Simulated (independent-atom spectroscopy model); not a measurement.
## X-ray reflectivity of BaTiO₃ / GaN / NiO / InP

Calculated: specular X-ray reflectivity by Parratt recursion with Névot-Croce roughness and Henke factors; no beam divergence or background; θ is the grazing angle of incidence, not 2θ. Photon energy 8047.8 eV; layers from the top.

```
 layer  density (g/cm³)  thickness (nm)  roughness of its top (nm)
BaTiO₃             5.91            12.6                       0.94
   GaN             5.26              28                       0.88
   NiO             6.43            16.6                       0.46
   InP             4.81       substrate                       0.96
```

```csv
θ (°),log₁₀ R
0.07,-0.02
0.09,-0.03
0.11,-0.03
0.13,-0.04
0.15,-0.05
0.17,-0.06
0.19,-0.07
0.21,-0.08
0.23,-0.10
0.25,-0.11
0.27,-0.14
0.29,-0.18
0.31,-0.28
0.33,-0.37
0.35,-0.79
0.37,-0.63
0.39,-0.91
0.41,-1.32
0.43,-1.34
0.45,-1.59
0.47,-1.52
0.49,-2.11
0.51,-2.15
0.53,-1.75
0.55,-2.07
0.57,-2.58
0.59,-2.17
0.61,-2.20
0.63,-2.36
0.65,-2.33
0.67,-2.54
0.69,-2.98
0.71,-2.62
0.73,-2.51
0.75,-2.91
0.77,-3.78
0.79,-3.09
0.81,-3.00
0.83,-3.30
0.85,-3.47
```

The reflectivity stays below one half from 0.33° on. Away from its ends the grid shows 7 minima deeper than 0.02 in log₁₀ R, and log₁₀ R is -3.5 at 0.85°. Above the critical angle this step would barely resolve the fastest fringes.
